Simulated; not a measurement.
Monolayer Ti3C2 (M3X2 MXene-type, P-3m1 in the vacuum cell, 5 atoms) under equal strain ε along x and y, atoms relaxed, the unnamed program at the r²SCAN+D4 level (PAW). Strained cells keep size and symmetry, so buckling is not allowed; words on stability below refer to the unstrained layer.

```
ε (%)  tension xx (N/m)
-----  ----------------
-4               -14.89
-2                    ?
0                  0.00
2                  5.52
4                 10.46
```

Fit the shown tensions and predict the withheld one.

A parabola gives σ = -0.12 + 315.9ε + (-1324)ε² N/m, whose slope estimates C11 + C12. At ε = -0.02 that is -6.97 N/m. The run itself gave -6.87 N/m.

The layer was typed in or built on a layer type; whether it exists free-standing was not checked. Symmetry was held in the r²SCAN+D4 relaxation, as lowered by the spin order; whether a distortion lowers the energy is not shown. Magnetic state: antiferromagnetic, chosen from 4 collinear starts compared at one fixed geometry (ties went to the first, and starts can fall back to one state), not a proven ground state. Other orbital occupations within this spin state were not tried.

Potentials: the later of the program's two PAW sets.
